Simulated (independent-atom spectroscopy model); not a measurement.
## X-ray reflectivity of VO₂ / Si

Calculated: specular X-ray reflectivity by Parratt recursion with Névot-Croce roughness and Henke factors; no beam divergence or background; θ is the grazing angle of incidence, not 2θ. Photon energy 10000 eV; layers from the top.

```csv
layer,density (g/cm³),thickness (nm),roughness of its top (nm)
VO₂,4.23,4.12,0.19
Si,2.33,substrate,0.91
```

| θ (°) | log₁₀ R |
| --- | --- |
| 0.1 | -0.02 |
| 0.15 | -0.03 |
| 0.2 | -0.56 |
| 0.25 | -0.98 |
| 0.3 | -1.27 |
| 0.35 | -1.51 |
| 0.4 | -1.74 |
| 0.45 | -1.96 |
| 0.5 | -2.18 |
| 0.55 | -2.40 |
| 0.6 | -2.62 |
| 0.65 | -2.84 |
| 0.7 | -3.06 |
| 0.75 | -3.27 |
| 0.8 | -3.46 |
| 0.85 | -3.60 |
| 0.9 | -3.71 |
| 0.95 | -3.78 |
| 1 | -3.83 |
| 1.05 | -3.88 |
| 1.1 | -3.93 |
| 1.15 | -3.99 |
| 1.2 | -4.05 |
| 1.25 | -4.13 |
| 1.3 | -4.20 |
| 1.35 | -4.28 |
| 1.4 | -4.37 |
| 1.45 | -4.45 |
| 1.5 | -4.52 |
| 1.55 | -4.60 |
| 1.6 | -4.66 |
| 1.65 | -4.73 |
| 1.7 | -4.79 |
| 1.75 | -4.85 |
| 1.8 | -4.90 |
| 1.85 | -4.96 |
| 1.9 | -5.01 |
| 1.95 | -5.06 |
| 2 | -5.12 |
| 2.05 | -5.17 |

The reflectivity stays below one half from 0.2° on. Away from its ends the grid shows no minima deeper than 0.02 in log₁₀ R, and log₁₀ R is -5.2 at 2.05°.
